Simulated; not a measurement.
The following input was run with an electronic-structure code.

```yaml
crystal:
  lattice:
    - [-0.0214959703, 2.8635852339, 2.8971857311]
    - [2.9011211931, -0.0418291904, 2.9175189513]
    - [2.8629889518, 2.8457862127, -0.0036969491]
  atoms:
    - { symbol: Li, position: [0.2521667596, 0.2601898075, 0.222657238] }
    - { symbol: Li, position: [0.6963592834, 0.7365717925, 0.771437839] }
    - { symbol: Li, position: [0.6031240051, 0.4822416274, 0.497221114] }
    - { symbol: Rh, position: [-0.0516517252, 0.0209984497, 0.0086821319] }
basis:
  ecutwfc: 420
kpoints:
  mp_grid: { grid: [12, 12, 12] }
hamiltonian:
  xc: pbe
scf:
  occupations: { method: gaussian, width: 0.1 }
output:
  forces: true
  stress: true
  eigenvalues: true
  populations: true
```

It can be run as
```bash
dft run input.yaml --threads 1 --pin off --backend cpu --events-out ev --progress --plain --runs-dir out  # memory cap (--max-ram) not shown
```

Level of theory: DFT PBE, scalar-relativistic, plane waves, PAW.

Abridged output (iterations and final results):

```
SCF iter   1: F=—  HF=-7016.548864 eV  |F-HF|=—  |Δ(HF+E_count)|=         —  Δρ=1.08e-2  dr2=8.96e-2  ethr=1.77e-3  ⟨swp⟩=3.7  Hψ=61474  notcnv=0
SCF iter   2: F=—  HF=-7016.539477 eV  |F-HF|=—  |Δ(HF+E_count)|=   9.39e-3  Δρ=4.82e-3  dr2=1.94e-2  ethr=3.45e-4  ⟨swp⟩=1.0  Hψ=21700  notcnv=0
SCF iter   3: F=—  HF=-7016.536423 eV  |F-HF|=—  |Δ(HF+E_count)|=   3.05e-3  Δρ=9.41e-4  dr2=8.42e-4  ethr=7.45e-5  ⟨swp⟩=1.0  Hψ=14766  notcnv=0
SCF iter   4: F=—  HF=-7016.536330 eV  |F-HF|=—  |Δ(HF+E_count)|=   9.26e-5  Δρ=2.84e-4  dr2=4.29e-5  ethr=3.24e-6  ⟨swp⟩=2.3  Hψ=18825  notcnv=0
SCF iter   5: F=—  HF=-7016.536334 eV  |F-HF|=—  |Δ(HF+E_count)|=   4.06e-6  Δρ=9.55e-5  dr2=5.95e-6  ethr=1.65e-7  ⟨swp⟩=2.7  Hψ=24991  notcnv=0
SCF iter   6: F=—  HF=-7016.536333 eV  |F-HF|=—  |Δ(HF+E_count)|=   7.13e-7  Δρ=3.45e-5  dr2=7.12e-7  ethr=2.29e-8  ⟨swp⟩=2.2  Hψ=18968  notcnv=0
SCF iter   7: F=-7016.536333 eV  HF=-7016.536333 eV  |F-HF|=1.14e-8  |Δ(HF+E_count)|=   9.53e-8  Δρ=1.07e-5  dr2=4.20e-8  ethr=3.85e-10  ⟨swp⟩=4.1  Hψ=47419  notcnv=0
SCF 1 converged in 7 iterations: F = -7016.536333 eV  dr2 = 4.20e-8
SCF converged after 7 iterations
Free energy (F): -7016.536333 eV
Harris-Foulkes:  -7016.536333 eV  (|F-HF|=1.14e-8)
Internal energy: -7016.532775 eV  (E = F + TS)
E sigma→0 (E₀):  -7016.534554 eV
Entropy (-TS):   -0.003558 eV (-0.890 meV/atom)
Fermi energy:    7.811735 eV
--- Per-component energies (eV) ---
  E_band       = -505.482573
  E_kinetic    = 648.527832
  E_local      = -2871.918809  (includes V_loc(G=0)·N_el)
  E_nonlocal   = 261.177853
  E_hartree    = 1045.877817
  E_xc         = -255.296061
  E_vxc        = -321.547109  (∫ρ·V_xc dr)
  E_paw        = -3652.847783  (= ΣΔE_a)
  E_vpaw       = -313.474448  (= ΣTr[D̂ρ^β])
  E_aug_tail   = 0.000955  (compensation charges beyond the density's cutoff)
  E_ewald      = -2192.054579
  E_smearing   = -0.003558  (= −TS)
--- Forces (eV/Å), atoms counted from 1 ---
  atom   1  Li     0.12719134     0.22284629    -0.15165966
  atom   2  Li     0.53352945     0.30779442     0.84413590
  atom   3  Li    -0.10827611    -1.21507929    -0.97143314
  atom   4  Rh    -0.55257018     0.68461620     0.27905535
--- Stress (GPa, compression-positive) ---
        9.359013       0.138403      -0.662728
        0.138404       9.483890       1.515828
       -0.662728       1.515829       8.953374
  P = ⅓ Tr σ = 9.2654 GPa (92.654 kbar)
--- Band table (eV; the first three rows and the last of 868) ---
  k-point 0: bands = ["-68.9293", "-37.5267", "-37.0199", "-36.9805", "-36.8995", "-36.8746", "-36.8668", "3.5699", "5.9863", "6.0606", "6.1837", "6.8790", "6.9572", "13.7274", "13.8318", "14.5118", "15.8853"]
  k-point 1: bands = ["-68.9293", "-37.5265", "-37.0242", "-36.9831", "-36.8998", "-36.8752", "-36.8597", "3.6405", "6.0082", "6.0789", "6.1967", "6.8726", "6.9362", "13.1729", "13.7883", "14.3531", "15.6724"]
  k-point 2: bands = ["-68.9293", "-37.5259", "-37.0349", "-36.9899", "-36.8992", "-36.8763", "-36.8434", "3.8472", "6.0446", "6.1280", "6.2409", "6.8611", "6.9107", "11.9912", "13.5827", "14.0117", "15.5195"]
  k-point 867: bands = ["-68.9291", "-37.5167", "-37.0900", "-37.0105", "-36.8995", "-36.8752", "-36.7816", "5.0148", "5.9983", "6.1358", "6.8240", "7.1863", "7.3032", "7.8785", "12.3887", "12.7990", "14.6404"]
--- Löwdin populations: 4 sites ---
  site symbol q [e]
     0     Li      2.5700
     1     Li      2.5675
     2     Li      2.5560
     3     Rh     17.9860
  spilling = 0.012326 (of n_electrons = 26.000000)
```

The calculation finished and met its thresholds.

Run time: the PBE single point behind this (4 atoms in its input) took 2 min (wall time) on one thread (processor not recorded). The program was a development build.
